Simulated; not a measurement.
A starting guess for Zn4TeS3:

```
CELL_PARAMETERS angstrom
      3.94760     0.00000     0.00000
      0.00000     3.94760     0.00000
      0.00000     0.00000    11.16550
ATOMIC_POSITIONS crystal
  Zn 0.00000 0.00000 0.00000
  S  0.50000 0.00000 0.11761
  Zn 0.50000 0.50000 0.23522
  S  0.00000 0.50000 0.35282
  Zn 0.00000 0.00000 0.47043
  S  0.50000 0.00000 0.58804
  Zn 0.50000 0.50000 0.72043
  Te 0.00000 0.50000 0.86761
```

Problem. What pressure and largest force component does plane-wave PAW PBE find here?

Solution. 2.2 GPa and 1.15 eV/Å.

Problem. Cell and atoms are relaxed under the start's symmetry. What changes?

Solution. The volume grows by 2.5 % and the energy changes by -27 meV/atom; space group P-4m2 (from Pmm2). Structure at the end of this first relaxation, on a coarse k-mesh:
```
CELL_PARAMETERS angstrom
      3.99376     0.00000     0.00000
      0.00000     3.99373     0.00000
      0.00000     0.00000    11.18699
ATOMIC_POSITIONS crystal
  Zn 0.00000 0.00000 0.00660
  S  0.50000 0.00000 0.12363
  Zn 0.50000 0.50000 0.24040
  S  0.00000 0.50000 0.35645
  Zn 0.00000 0.00000 0.47280
  S  0.50000 0.00000 0.58929
  Zn 0.50000 0.50000 0.70656
  Te 0.00000 0.50000 0.85643
```

The start of the workflow was typed in or built on a structure type; neither database checked (COD, Materials Project) lists it. Whether it is the stable phase at ambient conditions was not checked. The cell was relaxed with PBE under the symmetry of its start; its stability against distortions is not shown here. Spin–orbit coupling is left out wherever it is not named.

Potentials: the earlier of the program's two PAW sets.
